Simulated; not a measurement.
Nb2C:
```xyz
3
Lattice="3.1376 0.0000 0.0000 -1.5688 2.7173 0.0000 0.0000 0.0000 4.9883" Properties=species:S:1:pos:R:3 pbc="T T T"
Nb     1.5688     0.9058     3.7430
Nb     0.0000     1.8115     1.2453
C      0.0000     0.0000     0.0000
```

Relaxed with PBE. Special points in fractions of this cell's reciprocal vectors: Γ (0.000, 0.000, 0.000); M (0.500, 0.000, 0.000); K (0.333, 0.333, 0.000); A (0.000, 0.000, 0.500); L (0.500, 0.000, 0.500); H (0.333, 0.333, 0.500).

Task: List the band energies nearest the Fermi level at these points for PBE (plane waves, PAW).

Result: In eV from the Fermi level; about four levels below and three above (degenerate sets whole), none deeper than 8.9 eV; points with the same levels are listed once.

```tsv
k	below	above
Γ	-3.35 -3.35 -1.91 -0.07	0.34 0.34 0.84 0.84
M	-3.82 -3.65 -3.23 -1.28	0.03 2.94 3.15
K	-3.39 -2.12 -1.46 -1.46	2.72 2.72 3.00
A	-1.39 -1.07 -0.31 -0.31	2.31 2.31 2.80 2.80
L	-3.25 -2.19 -0.62 -0.35	1.30 1.64 3.40
H	-3.63 -1.24 -0.76 -0.76	0.98 2.03 2.03
```

Space group P-3m1. The workflow started from a Materials Project entry (that database holds measured and hypothetical structures alike); the Crystallography Open Database copy checked does not list it. Its standing as an ambient phase is unchecked. The cell was relaxed with PBE under the symmetry of its start; of distortions, only those at the zone centre were tested. The run is not spin-polarised. Spin–orbit coupling is left out wherever it is not named.

Potentials: the later of the program's two PAW sets.
